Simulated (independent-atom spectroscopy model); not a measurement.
**NdCo₂Si₂: X-ray fluorescence**

Material: NdCo₂Si₂, density 6.802 g/cm³ (from a cell in the Crystallography Open Database). Calculated with the Sherman equation for a thick sample under monochromatic light: primary fluorescence only, ideal detector. Only a fixed set of main lines is modelled (Kα, Kβ; from Sc Lℓ, Lη, Lα, Lβ1-4,6,15, Lγ1-3; from Gd Mα and Mβ, which are rough), and Siegbahn partners within 80 eV are merged at their weighted mean. Lines under 1 keV or 0.3 % are left out.

Conditions: 12 keV photons, incidence 60°, take-off 40° from the surface.

| energy (keV) | assignment | relative intensity | depth (μm) |
| --- | --- | --- | --- |
| 4.633 | Nd Lℓ | 0.90 | 2.5 |
| 5.146 | Nd Lη | 0.43 | 3.1 |
| 5.228 | Nd Lα1,2 | 28.6 | 3.2 |
| 5.722 | Nd Lβ1 | 19.2 | 3.8 |
| 5.723 | Nd Lβ4 | 2.9 | 3.8 |
| 5.829 | Nd Lβ3 | 4.4 | 3.9 |
| 5.893 | Nd Lβ6 | 0.33 | 4.0 |
| 6.090 | Nd Lβ2,15 | 6.2 | 4.2 |
| 6.604 | Nd Lγ1 | 2.5 | 3.0 |
| 6.894 | Nd Lγ2,3 | 1.2 | 2.7 |
| 6.925 | Co Kα1,2 | 100.0 | 2.7 |
| 7.649 | Co Kβ1,3 | 14.9 | 3.0 |

The depth is the 1/e sampling depth of each line in this geometry.

No peak is listed for Si: its lines are not excited, lie outside the range or fall under the cut.
